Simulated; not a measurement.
# Computed properties of Y3Te3N

Y3Te3N:
Space group P2₁/c (No. 14); a = 8.132 Å, b = 12.017 Å, c = 8.662 Å, α = 90.00°, β = 108.97°, γ = 90.00°

```
atom  site  symmetry       x       y       z
----  ----  --------  ------  ------  ------
Y       4e         1  0.6007  0.4769  0.3616
Y       4e         1  0.1603  0.5875  0.2051
Y       4e         1  0.2328  0.2913  0.3468
Te      4e         1  0.2249  0.0217  0.4145
Te      4e         1  0.5081  0.2335  0.1890
Te      4e         1  0.9522  0.1934  0.0173
N       4e         1  0.3263  0.4652  0.3771
```

Space group P2_1/c (No. 14); conventional cell a = 8.132 Å, b = 12.017 Å, c = 8.662 Å, α = 90.00°, β = 108.97°, γ = 90.00°.

Method: the unnamed program at the PBE level (PAW). The cell and atoms are relaxed at this level. Other levels are named where they apply.

Cell and energy:

```
Property                                                       Value
-----------------------------------------------------  -------------
Volume per atom                                             28.59 Å³
Density                                                   5.51 g/cm³
Formation energy from the elements (no fitted shifts)  -1.52 eV/atom
```

Electronic structure:

```
Quantity                            Value
-----------------------  ----------------
Band gap                 1.14 eV (direct)
Valence-band maximum                 at Γ
Conduction-band minimum              at Γ
```

The first step of the workflow began from a Materials Project structure, measured or hypothetical; the Crystallography Open Database copy checked does not list it. Whether it is the stable phase at ambient conditions was not checked. The cell was relaxed with PBE under the symmetry of its start; its stability against distortions is not shown here. The run is not spin-polarised. The references are the lowest solids computed at this level, not always the standard phases (solids in place of the gases). Scalar-relativistic: spin–orbit coupling is off unless named, which matters more the heavier the elements.

Potentials: the later of the program's two PAW sets.
